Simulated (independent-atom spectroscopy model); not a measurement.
## X-ray reflectivity of WSe₂ / Pd / MgO / SiO₂

Simulated: specular X-ray reflectivity by Parratt recursion with Névot-Croce roughness and Henke factors; no beam divergence or background; θ is the grazing angle of incidence, not 2θ. Photon energy 8047.8 eV; layers from the top.

```
layer  density (g/cm³)  thickness (nm)  roughness of its top (nm)
 WSe₂             9.24              27                       0.82
   Pd            10.37            2.18                       0.73
  MgO             3.34            10.1                       0.54
 SiO₂              2.2       substrate                       0.36
```

| θ (°) | log₁₀ R |
| --- | --- |
| 0.07 | -0.01 |
| 0.09 | -0.01 |
| 0.11 | -0.02 |
| 0.13 | -0.02 |
| 0.15 | -0.02 |
| 0.17 | -0.03 |
| 0.19 | -0.03 |
| 0.21 | -0.03 |
| 0.23 | -0.04 |
| 0.25 | -0.05 |
| 0.27 | -0.05 |
| 0.29 | -0.06 |
| 0.31 | -0.07 |
| 0.33 | -0.08 |
| 0.35 | -0.11 |
| 0.37 | -0.15 |
| 0.39 | -0.25 |
| 0.41 | -0.63 |
| 0.43 | -0.86 |
| 0.45 | -0.73 |
| 0.47 | -1.02 |
| 0.49 | -1.87 |
| 0.51 | -1.48 |
| 0.53 | -1.16 |
| 0.55 | -1.22 |
| 0.57 | -1.63 |
| 0.59 | -2.72 |
| 0.61 | -2.16 |
| 0.63 | -1.71 |
| 0.65 | -1.63 |
| 0.67 | -1.79 |
| 0.69 | -2.17 |
| 0.71 | -3.01 |
| 0.73 | -3.01 |
| 0.75 | -2.34 |
| 0.77 | -2.09 |
| 0.79 | -2.06 |
| 0.81 | -2.22 |
| 0.83 | -2.67 |
| 0.85 | -4.07 |

The reflectivity stays below one half from 0.41° on. Away from its ends the grid shows 4 minima deeper than 0.02 in log₁₀ R, and log₁₀ R is -4.1 at 0.85°.
